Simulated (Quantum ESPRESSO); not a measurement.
Ti (P6/mmm) under strain

```yaml
crystal:
  lattice:
    - [4.56737, 0.00000, 0.00000]
    - [-2.28368, 3.95546, 0.00000]
    - [0.00000, 0.00000, 2.82624]
  atoms:
    - { symbol: Ti, position: [0.00000, 0.00000, 0.00000] }
    - { symbol: Ti, position: [0.33333, 0.66667, 0.50000] }
    - { symbol: Ti, position: [0.66667, 0.33333, 0.50000] }
```
The geometry is a computed Materials Project entry, not a measured one. It is Ti in P6/mmm; whether this form has been observed was not checked. Stability against distortions was not tested. The run has no spin polarisation.

Isotropic strain: all lattice vectors are scaled together, so the volume changes by about three times as much; fractional positions kept.

Method: field gradients by the PAW reconstruction of the field gradient on a scalar-relativistic PBE ground state (a modified build of Quantum ESPRESSO, JTH datasets), 20 Ha, k-mesh 10×10×14 through Γ. Values are those of the named site's first atom. Cores are frozen. Ti had no test against all-electron runs. This crystal comes out metallic or nearly gapless here; its field gradients are sensitive to mesh and smearing. The structure is static (0 K, no zero-point motion).

Unchanged cell: Vzz Ti1 (a.u.) = -0.164, Vzz Ti2 (a.u.) = -0.158.

Problem. How do these values move along the path (lattice scale factor: 0.98, 0.99, 1.01, 1.02)?

Solution. 
```tsv
lattice scale factor	Vzz Ti1 (a.u.)	Vzz Ti2 (a.u.)
0.98	-0.156	-0.217
0.99	-0.160	-0.186
1	-0.164	-0.158
1.01	-0.167	-0.132
1.02	-0.171	-0.109
```
